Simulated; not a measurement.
MoSe2:
Space group P6₃/mmc (No. 194); a = 3.308 Å, b = 3.308 Å, c = 13.168 Å, α = 90.00°, β = 90.00°, γ = 120.00°

```tsv
atom	site	symmetry	x	y	z
Mo	2c	-6m2	0.3333	0.6667	0.2500
Se	4f	3m.	0.6667	0.3333	0.1243
```

This is the r²SCAN+D4-relaxed structure.

All from plane-wave PAW r²SCAN+D4, unless another level is named. Give the gap with spin–orbit coupling.

1.02 eV.

What about the electron effective mass?

0.51, 0.55, 0.80 mₑ (principal values).

What about the smallest direct gap on the standard path?

1.49 eV.

Give the band gap.

1.03 eV (indirect).

What about the weight of the conduction-edge state by species (Voronoi cells)?

Mo 57 %, Se 43 %.

What about the conduction-band minimum?

on the K–Γ line, 45 % of the way from K (6 equivalent valleys).

Space group P6_3/mmc. The r²SCAN+D4 relaxation kept the symmetry of its start; of distortions, only those at the zone centre were tested. The run is not spin-polarised. Scalar-relativistic: spin–orbit coupling is off unless named, which matters more the heavier the elements.

Potentials: the later of the program's two PAW sets.
